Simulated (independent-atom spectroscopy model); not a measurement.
**X-ray reflectivity of Ta / Al / GaAs**

Calculated: specular X-ray reflectivity by Parratt recursion with Névot-Croce roughness and Henke factors; no beam divergence or background; θ is the grazing angle of incidence, not 2θ. Photon energy 8047.8 eV; layers from the top.

```
layer  density (g/cm³)  thickness (nm)  roughness of its top (nm)
   Ta             14.6            22.9                        0.2
   Al             2.66            1.89                       0.49
 GaAs             5.32       substrate                       0.39
```

(θ (°), log₁₀ R): (0.090, -0.01), (0.130, -0.02), (0.170, -0.03), (0.210, -0.03), (0.250, -0.04), (0.290, -0.05), (0.330, -0.07), (0.370, -0.09), (0.410, -0.12), (0.450, -0.18), (0.490, -0.43), (0.530, -0.86), (0.570, -0.87), (0.610, -1.59), (0.650, -1.36), (0.690, -1.29), (0.730, -1.83), (0.770, -2.19), (0.810, -1.67), (0.850, -1.75), (0.890, -2.41), (0.930, -2.57), (0.970, -2.03), (1.010, -2.07), (1.050, -2.63), (1.090, -3.11), (1.130, -2.42), (1.170, -2.33), (1.210, -2.70), (1.250, -3.56), (1.290, -2.87), (1.330, -2.61), (1.370, -2.79), (1.410, -3.45), (1.450, -3.42), (1.490, -2.95), (1.530, -2.94), (1.570, -3.31), (1.610, -3.85), (1.650, -3.38)

The reflectivity stays below one half from 0.49° on. Away from its ends the grid shows 7 minima deeper than 0.02 in log₁₀ R, and log₁₀ R is -3.4 at 1.65°.
